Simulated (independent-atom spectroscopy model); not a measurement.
**Angle-resolved photoemission from 7.6 nm Sc on InP**

Calculated: angle-resolved photoelectron peak ratio of a uniform film on a substrate, with effective attenuation lengths from TPP-2M inelastic mean free paths (nominal band gaps) corrected for elastic scattering by the single-scattering albedo, Dirac-Hartree-Slater cross sections, magic-angle geometry in the dipole approximation. Angles are from the surface normal. Film Sc (2.63 g/cm³) on InP (4.81 g/cm³), photon energy 1253.6 eV, peaks Sc 2p3/2 (film) and In 3d5/2 (substrate).

Attenuation lengths: 2.03 nm for the film peak in the film, 1.94 nm for the substrate peak in the film and 1.61 nm in the substrate.

The ratio is R = R∞·[1 − exp(−d/(L_f cos θ))]/exp(−d/(L_s cos θ)), with L_f and L_s the first two lengths and R∞ = 0.7150 the ratio of the bulk signals, which holds the third.

```
emission angle (°)  film/substrate ratio
                 0                  35.4
                10                  37.7
                20                  45.8
                30                  65.7
                40                   119
                45                   184
```
